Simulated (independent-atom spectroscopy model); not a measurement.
Calculated for a thin film: kinematic factor at the mean atomic weight, Rutherford cross section in the laboratory frame with L'Ecuyer screening, area = atoms × cross section. Energy loss, isotope splitting and nuclear resonances are left out, resolution is ideal, and atoms about as light as the ion give no peak. Conditions: 2.3 MeV ⁴He ions, scattering angle 165°.

Q: Which composition gives this spectrum?

```
energy (keV)  relative intensity
         842                 1.6
        1404                 7.0
        1795                23.4
        2062               100.0
```

In this model the signal per atom, relative to the largest, is 0.0159 for the peak at 842, 0.0697 for the peak at 1404, 0.234 for the peak at 1795, 1.00 for the peak at 2062.

A. Nd₂Cu₂SO
B. Nd₂Cu₂S₃O
C. Nd₂CuS₂O
D. NdCuSO

A: D. Assignments: 842 O, 1404 S, 1795 Cu, 2062 Nd. Intensity over signal per atom gives O 1.6/0.0159 ≈ 100, S 7.0/0.0697 ≈ 100, Cu 23.4/0.234 ≈ 100, Nd 100.0/1.00 ≈ 100, in the ratio 1 : 1 : 1 : 1.
